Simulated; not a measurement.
With DFT-LDA with PAW potentials, Sb in the cubic phase (I-43m; Sb on 8c) relaxes to a = 6.580 Å.

The Kohn–Sham gap is 0.20 eV (direct). The valence maximum lies at Γ and the conduction minimum at Γ.

The relaxed-ion elastic constants in GPa are C11 = 17.8, C12 = 11.5, C44 = 11.1. The elastic constants imply a Debye temperature near 110 K. The highest mode at Γ lies at 5.90 THz.

The start of the workflow was typed in or built on a structure type; neither database checked (COD, Materials Project) lists it. It is not the phase usual at ambient conditions (space group No. 166). The cell was relaxed with LDA under the symmetry of its start; whether a distortion lowers the energy is not shown. A crystal of weakly bound molecules computed without a dispersion correction: the cell and the soft elastic constants depend strongly on that. Spin–orbit coupling is left out wherever it is not named.

Potentials: the earlier of the program's two PAW sets. The files were generated under PBE; for other functionals the program regenerates the frozen cores, and for LDA and PBEsol the local potential too.
